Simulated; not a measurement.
**GaSb with Ge replacing Ga: gradients before and after relaxing the atoms**

Start: a supercell of GaSb (zinc blende type, F-43m) built from an entry of the Crystallography Open Database (COD) (the entry's cell lengths or inner coordinates differ somewhat from later room-temperature determinations), with all atoms left at the host's positions.

Space group F-43m (No. 216); a = 18.3540 Å.

| site | Wyckoff | site symmetry | x | y | z |
| --- | --- | --- | --- | --- | --- |
| Ge | 4a | -43m | 0.0000 | 0.0000 | 0.0000 |
| Ga2 | 48h | ..m | 0.1667 | 0.0000 | 0.1667 |
| Ga5 | 16e | .3m | 0.3333 | 0.8333 | 0.1667 |
| Ga9 | 16e | .3m | 0.6667 | 0.6667 | 0.3333 |
| Ga15 | 24f | 2.mm | 0.5000 | 0.6667 | 0.5000 |
| Sb28 | 16e | .3m | 0.0833 | 0.9167 | 0.0833 |
| Sb29 | 24g | 2.mm | 0.2500 | 0.9167 | 0.2500 |
| Sb33 | 48h | ..m | 0.5833 | 0.7500 | 0.4167 |
| Sb41 | 16e | .3m | 0.4167 | 0.5833 | 0.4167 |
| Sb54 | 4c | -43m | 0.7500 | 0.2500 | 0.7500 |

One atom of each set is listed; the run and its k-mesh use a cell of 54 atoms with edges of 12.98, 12.98, 12.98 Å.

Method: Kohn–Sham DFT, PBE, plane waves and PAW, scalar-relativistic, 420 eV cutoff, Γ-centred 2×2×2 k-points, Fermi–Dirac smearing 0.01 eV, cell charge +1.

The largest force at the start is 0.22 eV/Å. Relaxing the ions at fixed cell moves them by 0.029 Å at most (atom 28, Sb) and 0.017 Å rms.

| site | moved (Å) | first shell before | first shell after | V_zz before (10²¹ V/m²) | η before |
| --- | --- | --- | --- | --- | --- |
| Ge | 0.000 | 4 Sb at 2.65 Å | 4 Sb at 2.68 Å | 0.00 | – |
| Ga2 | 0.028 | 4 Sb at 2.65 Å | 4 Sb at 2.64–2.67 Å | 1.08 | 0.30 |
| Ga5 | 0.006 | 4 Sb at 2.65 Å | 4 Sb at 2.64–2.65 Å | -0.21 | 0.00 |
| Ga9 | 0.005 | 4 Sb at 2.65 Å | 4 Sb at 2.64–2.65 Å | -0.19 | 0.00 |
| Ga15 | 0.007 | 4 Sb at 2.65 Å | 4 Sb at 2.64–2.65 Å | -0.085 | 0.94 |
| Sb28 | 0.029 | 1 Ge at 2.65 Å, 3 Ga at 2.65 Å | 3 Ga at 2.67 Å, 1 Ge at 2.68 Å | 18.06 | 0.00 |
| Sb29 | 0.008 | 4 Ga at 2.65 Å | 4 Ga at 2.65–2.66 Å | 2.71 | 0.44 |
| Sb33 | 0.010 | 4 Ga at 2.65 Å | 4 Ga at 2.64–2.65 Å | -0.94 | 0.52 |
| Sb41 | 0.001 | 4 Ga at 2.65 Å | 4 Ga at 2.64 Å | 0.18 | 0.00 |

Task: How do the gradients change?

Result: 

```tsv
site	V_zz after	η after	change of V_zz
Ge	0.00	–	0.00
Ga2	1.40	0.36	+0.32
Ga5	-0.20	0.00	+0.01
Ga9	-0.17	0.00	+0.02
Ga15	-0.20	0.72	-0.12
Sb28	18.10	0.00	+0.04
Sb29	2.03	0.47	-0.68
Sb33	-0.73	0.79	+0.21
Sb41	0.070	0.00	-0.11
```

The largest change of V_zz is on Sb29, from 2.71 to 2.03. In per cent, |V_zz| changes by -25 to 0 on Sb (all sites that start above 2). Where |V_zz| stays above 0.1, η moves most on Sb33, from 0.52 to 0.79. Other sites without a gradient aren't listed.

The run isn't spin-polarised, and a state with spin may lie lower. The defect repeats with the cell of 54 atoms, so it feels its images: sites between two images don't show the values beside a lone defect, and zeros or small values of η there can come from the images' arrangement. A uniform background compensates the cell's charge. The defect cell has no gap above 0.1 eV on its mesh, so the values can hang on the smearing and the k-mesh. Without spin–orbit coupling (the program notes it for Sb) the gradients can shift by some per cent, and by up to a factor of two, as the program warns. With these PAW files V_zz is typically within 2 to 3 % of all-electron values, but misses above 10 % occur on Sb.
Before: The neighbours have not yet relaxed around the defect (largest force 0.22 eV/Å), so a real crystal will differ.
After: The relaxation keeps the site symmetry -43m of the start, so the impurity can't leave its site; a distortion that would localise the partly filled state isn't explored.

Timing: of two timed runs behind this (inputs of 54 atoms), the shorter needed 1.9 min of wall time and the longer 4.2 min, on 4 threads of Arm Neoverse V1. Launch command: `dft run input.yaml --threads 4 --pin off --max-ram 8192MiB --backend cpu --events-out ev --progress --plain --runs-dir out`. The machines were shared, so the times are rough. The program was a development build.
